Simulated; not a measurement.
AlN (rock salt, space group No. 225), PBEsol in a plane-wave PAW code. The conduction-band minimum lies at X, with 3 equivalent valleys. Second derivatives d²E/dk² of the lowest band at one valley (eV·Å²), along Cartesian directions:

```json
[
 {"direction": "[100]", "d²E/dk²": "13.09"},
 {"direction": "[010]", "d²E/dk²": "22.78"},
 {"direction": "[001]", "d²E/dk²": "22.78"},
 {"direction": "[110]", "d²E/dk²": "17.94"},
 {"direction": "[101]", "d²E/dk²": "17.94"},
 {"direction": "[011]", "d²E/dk²": "22.72"}
]
```

Task: Find the principal effective masses, the density-of-states mass and the conductivity mass.

Result: Off-diagonal terms follow from H_xy = H[110] − (H_xx + H_yy)/2, and m*/mₑ = 7.620 eV·Å² over each eigenvalue: 0.33, 0.34, 0.58. One valley's DOS mass (m₁m₂m₃)^(1/3) = 0.40, conductivity mass 3/(Σ 1/mᵢ) = 0.39 mₑ.

Task: What effective density of states Nc follows at 300 K for parabolic valleys?

Result: Nc = 2.509e19 × 3 × (0.40)^(3/2) ≈ 1.9e19 cm⁻³.

Space group Fm-3m (rock salt). This is a known high-pressure phase of the composition, computed here at zero pressure and temperature. Symmetry was held in the PBEsol relaxation; its stability against distortions is not shown here.

Potentials: the later of the program's two PAW sets.

Edges and masses are those of Kohn–Sham bands, whose gap is no quasiparticle gap.
